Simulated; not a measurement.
Eu (bcc (W type), Im-3m) at seven volumes, plane-wave PAW LDA, scaled uniformly. One row is withheld.

| V (Å³/atom) | P (GPa) |
|---|---|
| 31.469 | 2.17 |
| 32.506 | 1.36 |
| 33.544 | 0.64 |
| 34.581 | 0.00 |
| 35.619 | -0.55 |
| 36.656 | -1.02 |
| 37.693 | ? |

Question: Fit the shown pressures and predict the withheld one.

Answer: P = (3/2)B₀(x^(7/2) − x^(5/2))[1 + (3/4)(B′ − 4)(x − 1)] with x = (V₀/V)^(2/3). Least squares on the six rows gives V₀ = 34.593 Å³/atom, B₀ = 19.6 GPa, B′ = 3.41. At V = 37.693, x = 0.9444 and P = -1.45 GPa. The run itself gave -1.43 GPa.

The cell was relaxed with LDA under the symmetry of its start. The final state is ferromagnetic, chosen from 3 collinear starts compared on coarse meshes (ties went to the first, and starts can fall back to one state), not a proven ground state. Textbook magnetic order: helical. The volume lies over 15 % below that of the usual cell of this phase: another minimum, or an error of the functional. The 4f shell is in the valence, and the state reached may lie above the lowest one. No Hubbard U is applied. Scalar-relativistic: spin–orbit coupling is off unless named, which matters more the heavier the elements.

Potentials: the later of the program's two PAW sets.
